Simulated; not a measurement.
In (diamond, Fd-3m) at seven volumes, plane-wave PAW PBEsol, scaled uniformly. One row is withheld.

```json
[
 {"V (Å³/atom)": "32.196", "P (GPa)": "?"},
 {"V (Å³/atom)": "33.257", "P (GPa)": "1.94"},
 {"V (Å³/atom)": "34.319", "P (GPa)": "0.87"},
 {"V (Å³/atom)": "35.380", "P (GPa)": "0.00"},
 {"V (Å³/atom)": "36.441", "P (GPa)": "-0.76"},
 {"V (Å³/atom)": "37.503", "P (GPa)": "-1.41"},
 {"V (Å³/atom)": "38.564", "P (GPa)": "-1.90"}
]
```

Question: Fit the shown pressures and predict the withheld one.

Answer: P = (3/2)B₀(x^(7/2) − x^(5/2))[1 + (3/4)(B′ − 4)(x − 1)] with x = (V₀/V)^(2/3). Least squares on the six rows gives V₀ = 35.361 Å³/atom, B₀ = 27.2 GPa, B′ = 4.88. At V = 32.196, x = 1.0645 and P = 3.21 GPa. The run itself gave 3.26 GPa.

The start of the workflow was typed in or built on a structure type; neither database checked (COD, Materials Project) lists it. It is not the phase usual at ambient conditions (space group No. 139). The PBEsol relaxation kept the symmetry of its start. At this level the phase is mechanically unstable. The volume moved by -16 % from the start of the relaxation.

Potentials: the earlier of the program's two PAW sets. The files were generated under PBE; for other functionals the program regenerates the frozen cores, and for LDA and PBEsol the local potential too.
